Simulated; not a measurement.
The cell comes from COD entry 9007432, which wasn't checked; take it as a given geometry. The listed cell was then made from it by scaling, straining or moving an atom.

An input for TiO2: DFT, LDA, PAW with the program's default frozen-core files, scalar-relativistic. The PAW files were made with PBE; their cores are remade for this functional.

Command: `dft run input.yaml --threads 2 --pin off --max-ram 8192MiB --backend cpu --events-out ev --progress --plain --runs-dir out` The run took 12 s on 2 threads of Arm Neoverse V2 (shared host), peak memory 0.5 GiB.

```yaml
crystal:
  lattice:
    - [4.594, 0.06891, 0.06891]
    - [0.06891, 4.594, 0.06891]
    - [0.044385, 0.044385, 2.959]
  atoms:
    - { symbol: Ti, position: [0.0, 0.0, 0.0] }
    - { symbol: Ti, position: [0.5, 0.5, 0.5] }
    - { symbol: O, position: [0.306, 0.306, 0.0] }
    - { symbol: O, position: [0.194, 0.806, 0.5] }
    - { symbol: O, position: [0.694, 0.694, 0.0] }
    - { symbol: O, position: [0.806, 0.194, 0.5] }
kpoints:
  mp_grid: { grid: [7, 7, 10] }
scf:
  occupations: { method: fermi_dirac, width: 0.05 }
hamiltonian:
  xc: lda
  pseudopotentials: { kind: paw }
output:
  forces: true
  stress: true
  eigenvalues: true
  efg: { contact_densities: true }
  write_density: true
  write_potential: true
  elf: true
  volumetric_format: npy
```

Set-up and iterations as logged by the program (the results part is left out, to be predicted):

```
Engine: dft
Pseudopotentials: kind: paw
Pseudopotential: Ti, paw, valence charge 12, recommended cutoff 420 eV (normal)
Pseudopotential: O, paw, valence charge 6, recommended cutoff 420 eV (normal)
Functional definition: SPW92
  exchange = slater_x
  correlation = pw_c
Crystal: 6 atoms, lattice volume = 62.407 Å³
Basis set: ecut = 420 eV, 1207 PW (Γ)
Bands: 30, of which v1, the nominal top of the filled ones, is band 24 counted from 1 (23 counted from 0)
Symmetry: 4 space group operations
Space group: C2/m (ITA 12), of the structure as read, at distance tolerance 4.0e-5 Å
k-points: 144 of 490
Non-local potential: Ti, projectors of the file, l = 0: 3, l = 1: 2, l = 2: 3, l = 3: 1
Non-local potential: O, projectors of the file, l = 0: 2, l = 1: 2, l = 2: 1
PAW form: soft (Blöchl's): semilocal exchange-correlation on the pseudo side does not see the compensation charge
PAW frozen core: Ti, regenerated for the run's functional, and the local potential with it (the file was generated under x = pbe(κ = 0.804, μ = 0.2195149727645171), c = pbe(β = 0.06672455060314922))
PAW frozen core: O, regenerated for the run's functional, and the local potential with it (the file was generated under x = pbe(κ = 0.804, μ = 0.2195149727645171), c = pbe(β = 0.06672455060314922))
PAW one-centre angular grid: Ti, 590 points (default); XC on 64 Gauss nodes
PAW one-centre angular grid: O, 110 points (default); XC on 64 Gauss nodes
Initial density: superposition of atomic densities (neutral atoms: chi_scale 0, normalization atom), corrected by the library's trained network
Initial wavefunctions: pseudopotential atomic-orbital guess
Functional: x = slater, c = lda
SCF iter   1: F=—  HF=-7130.319877 eV  |F-HF|=—  |Δ(HF+E_count)|=         —  Δρ=2.32e-2  dr2=3.20e-1  ethr=1.77e-3  ⟨swp⟩=5.1  Hψ=17312  notcnv=0
SCF iter   2: F=—  HF=-7130.271263 eV  |F-HF|=—  |Δ(HF+E_count)|=   4.86e-2  Δρ=1.26e-2  dr2=7.79e-2  ethr=6.66e-4  ⟨swp⟩=2.0  Hψ=7719  notcnv=0  defer=135
SCF iter   3: F=—  HF=-7130.257120 eV  |F-HF|=—  |Δ(HF+E_count)|=   1.41e-2  Δρ=3.78e-3  dr2=6.20e-3  ethr=1.62e-4  ⟨swp⟩=2.0  Hψ=6638  notcnv=0  defer=135
SCF iter   4: F=—  HF=-7130.255441 eV  |F-HF|=—  |Δ(HF+E_count)|=   1.68e-3  Δρ=7.97e-4  dr2=3.12e-4  ethr=1.29e-5  ⟨swp⟩=2.0  Hψ=7928  notcnv=0  defer=135
SCF iter   5: F=—  HF=-7130.255410 eV  |F-HF|=—  |Δ(HF+E_count)|=   3.07e-5  Δρ=1.99e-4  dr2=2.44e-5  ethr=6.51e-7  ⟨swp⟩=2.1  Hψ=5759  notcnv=0  defer=135
SCF iter   6: F=—  HF=-7130.255408 eV  |F-HF|=—  |Δ(HF+E_count)|=   2.86e-6  Δρ=1.35e-4  dr2=1.04e-5  ethr=5.08e-8  ⟨swp⟩=2.0  Hψ=6492  notcnv=0  defer=135
SCF iter   7: F=—  HF=-7130.255406 eV  |F-HF|=—  |Δ(HF+E_count)|=   1.32e-6  Δρ=4.25e-5  dr2=1.09e-6  ethr=2.16e-8  ⟨swp⟩=2.0  Hψ=5918  notcnv=0  defer=135
SCF iter   8: F=-7130.255406 eV  HF=-7130.255406 eV  |F-HF|=4.17e-8  |Δ(HF+E_count)|=   1.62e-7  Δρ=1.13e-5  dr2=8.75e-8  ethr=2.08e-10  ⟨swp⟩=9.8  Hψ=28669  notcnv=0
```

Question: What pressure will this run report?

Answer: -7.27 GPa (positive in compression).

Question: How large will the largest force be?

Answer: 0.299 eV/Å.
